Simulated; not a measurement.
HfS₃:
```xyz
8
Lattice="5.1541 0.0000 0.0000 0.0000 3.6187 0.0000 -0.9102 0.0000 9.8620" Properties=species:S:1:pos:R:3 pbc="T T T"
Hf     0.8334     2.7140     6.3151
Hf     3.4105     0.9047     3.5470
S      4.4601     2.7140     1.9903
S     -0.2162     0.9047     7.8717
S      0.8336     0.9047     4.4537
S      3.4103     2.7140     5.4083
S      1.8794     0.9047     7.8772
S      2.3646     2.7140     1.9848
```

Relaxed with PBE. Special points in fractions of this cell's reciprocal vectors: Γ (0.000, 0.000, 0.000); Z (0.000, 0.500, 0.000); D (0.000, 0.500, 0.500); B (0.000, 0.000, 0.500); A (-0.500, 0.000, 0.500); E (-0.500, 0.500, 0.500); C2 (-0.500, 0.500, 0.000); Y2 (-0.500, 0.000, 0.000).

Q: List the band energies nearest the valence-band maximum at these points for plane-wave PAW PBE.

A: In eV from the valence-band maximum; about four levels below and three above (degenerate sets whole), none deeper than 8.9 eV; points with the same levels are listed once.

```tsv
k	below	above
Γ	-0.40 -0.27 -0.14 0.00	1.21 1.82 3.74
Z	-1.84 -1.84 -0.77 -0.77	3.66 3.66 4.06 4.06
D	-1.86 -1.86 -0.76 -0.76	3.67 3.67 4.07 4.07
B	-0.31 -0.28 -0.15 -0.04	1.12 1.93 3.73
A	-0.80 -0.66 -0.22 -0.21	1.48 1.56 1.88
E	-1.54 -1.54 -1.03 -1.03	1.75 1.75 3.61 3.61
C2	-1.56 -1.56 -0.99 -0.99	1.75 1.75 3.57 3.57
Y2	-0.60 -0.46 -0.20 -0.20	1.51 1.57 1.86
```

Space group P2_1/m. The workflow started from a Materials Project entry (that database holds measured and hypothetical structures alike); the Crystallography Open Database copy checked does not list it. Its standing as an ambient phase is unchecked. The cell was relaxed with PBE under the symmetry of its start; whether a distortion lowers the energy is not shown. The run is not spin-polarised. A crystal of weakly bound layers computed without a dispersion correction: the cell and the soft elastic constants depend strongly on that. Scalar-relativistic: spin–orbit coupling is off unless named, which matters more the heavier the elements.

Potentials: the later of the program's two PAW sets.
